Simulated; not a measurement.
# Two states of GdP

```
Gd P
1.0
     5.70325    2.85162    2.85162
     2.85162    5.70325    2.85162
     2.85162    2.85162    5.70325
Gd P
2 2
Direct
  0.00000 0.00000 0.00000
  0.50000 0.50000 0.50000
  0.25000 0.25000 0.25000
  0.75000 0.75000 0.75000
```

Level: r2SCAN, with U_eff = 3.34 eV on Gd f (all-electron-ortho-atomic projectors); 500 eV; 6×6×6 Γ-centred mesh; fermi-dirac occupations (width 0.1 eV); the program, fixed geometry.

State A: Gd1 up, Gd2 up (collinear spin). State B: Gd1 up, Gd2 down (collinear spin).

Task: Which state is lower, and how do they differ?

Result: State B is lower by 2.8 meV an atom at zero smearing. So small a gap isn't resolved on this mesh where a state is a metal.

```csv
state,free energy (meV/atom),largest moment in a small sphere (μB),net moment (μB/cell),gap on mesh (eV),pressure (GPa),largest force (eV/Å)
A,2.9,7.03,14.01,metal,2.2,0.00
B,0.0,7.05,0.00,metal,2.2,0.00
```

Origin: a known structure type with other elements, at an estimated volume, so it need not be a known compound. Caveats: the k mesh is coarse if the cell is a metal.

Of two timed runs behind this (inputs of 4 atoms), the shorter took 74 s of wall time and the longer 1.8 min, on one thread (processor not recorded). The program was a development build.
